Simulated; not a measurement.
CoSi in space group P2_13 (No. 198; Co on 4a, Si on 4a) at seven volumes, PBEsol (plane waves, PAW), atoms relaxed at each in a fixed cubic cell. One row is withheld.

```
V (Å³/atom)  P (GPa)
-----------  -------
9.597              ?
9.913          17.25
10.230          7.89
10.546          0.00
10.863         -6.64
11.179        -12.20
11.495        -16.77
```

**Question.** Fit the shown pressures and predict the withheld one.

**Answer.** Third-order Birch–Murnaghan: P = (3/2)B₀(x^(7/2) − x^(5/2))[1 + (3/4)(B′ − 4)(x − 1)] with x = (V₀/V)^(2/3). Least squares on the six rows gives V₀ = 10.546 Å³/atom, B₀ = 240.2 GPa, B′ = 4.86. At V = 9.597, x = 1.0649 and P = 28.50 GPa. The run itself gave 28.31 GPa.

The cell was relaxed with PBEsol under the symmetry of its start. The run is not spin-polarised.

Potentials: the earlier of the program's two PAW sets. The files were generated under PBE; for other functionals the program regenerates the frozen cores, and for LDA and PBEsol the local potential too.
